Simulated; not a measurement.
Relaxed-ion elastic tensor of NiPt₃ (Cu3Au type, Pm-3m) in GPa (Voigt order), plane-wave PAW PBE; density 18.35 g/cm³, 14.57 Å³ per atom.

```
315  192  192  0.0  0.0  0.0
192  315  192  0.0  0.0  0.0
192  192  315  0.0  0.0  0.0
0.0  0.0  0.0  104  0.0  0.0
0.0  0.0  0.0  0.0  104  0.0
0.0  0.0  0.0  0.0  0.0  104
```

### Question
Is the crystal mechanically stable?

### Answer
Yes: the smallest eigenvalue of C is 104 GPa.

### Question
Work out the Voigt, Reuss and Hill averages.

### Answer
K_V = 233, K_R = 233, K_H = 233; G_V = 86.8, G_R = 81.3, G_H = 84.0 GPa.

### Question
Give Young's modulus, Poisson's ratio, Pugh's ratio and the universal anisotropy index.

### Answer
E = 9KG/(3K + G) = 225 GPa; ν = 0.34; K/G = 2.77 (ductile by the Pugh limit of 1.75); A_U = 5G_V/G_R + K_V/K_R − 6 = 0.34.

### Question
Estimate the sound speeds and the Debye temperature.

### Answer
v_l = √((K + 4G/3)/ρ) = 4340 m/s, v_t = √(G/ρ) = 2140 m/s, mean 2400 m/s; Θ = (h/k)(3n/4πV)^(1/3) v_m = 293 K.

### Question
Give the Zener ratio and Young's modulus along [100], [110] and [111].

### Answer
A = 2C44/(C11 − C12) = 1.69; 1/E = S11 − 2(S11 − S12 − S44/2)Γ with Γ = 0, 1/4, 1/3 gives 169, 236, 271 GPa.

### Question
Solve the Christoffel equation for the three sound speeds along [100], [110], [111].

### Answer
Eigenvalues of C_ijkl n_j n_l equal ρv². In km/s, slowest first: [100] 2.38, 2.38, 4.14; [110] 1.83, 2.38, 4.41; [111] 2.03, 2.03, 4.50.

The workflow started from a Materials Project entry (that database holds measured and hypothetical structures alike); the Crystallography Open Database copy checked does not list it. With Ni and Pt taken as one species the cell has the higher symmetry Fm-3m, so it may be an ordered model of a mixed-site phase. Its standing as an ambient phase is unchecked. The cell was relaxed with PBE under the symmetry of its start; whether a distortion lowers the energy is not shown. Magnetic state: ferromagnetic, chosen from 4 collinear starts compared on coarse meshes (ties went to the first, and starts can fall back to one state), not a proven ground state. As this level gives no gap, shear constants depend on the k-mesh and smearing (Fermi–Dirac, 0.1 eV here). On the denser mesh and wider smearing of the elastic run this cell carries a stress of 0.4 GPa. Scalar-relativistic: spin–orbit coupling is off unless named, which matters more the heavier the elements.

Potentials: the later of the program's two PAW sets.
